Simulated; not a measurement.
Mn (simple cubic, space group No. 221) at seven volumes, DFT-PBE with PAW potentials, scaled uniformly. One row is withheld.

| V (Å³/atom) | P (GPa) |
|---|---|
| 10.841 | 23.98 |
| 11.198 | 14.49 |
| 11.555 | 6.41 |
| 11.913 | 0.02 |
| 12.270 | -4.77 |
| 12.628 | -9.11 |
| 12.985 | ? |

Q: Fit the shown pressures and predict the withheld one.

A: P = (3/2)B₀(x^(7/2) − x^(5/2))[1 + (3/4)(B′ − 4)(x − 1)] with x = (V₀/V)^(2/3). Least squares on the six rows gives V₀ = 11.923 Å³/atom, B₀ = 188 GPa, B′ = 6.22. At V = 12.985, x = 0.9447 and P = -12.28 GPa. The run itself gave -12.63 GPa.

Space group Pm-3m (simple cubic). The cell is a constructed one: a structure type filled with these elements; neither database checked (COD, Materials Project) lists it. It is not the phase usual at ambient conditions (space group No. 217). Symmetry was held in the PBE relaxation; its stability against distortions is not shown here. Spin: all runs allowed ferromagnetism, the only order tried, not a proven ground state. The moment is zero at the three smallest volumes and grows from 0.50 to 0.73 μB per atom over the three largest. The fit thus spans a magnetic transition, and its B₀ and B′ belong to no single magnetic state. The cell computed holds one magnetic atom, so no antiferromagnetic order was within reach.

Potentials: the later of the program's two PAW sets.
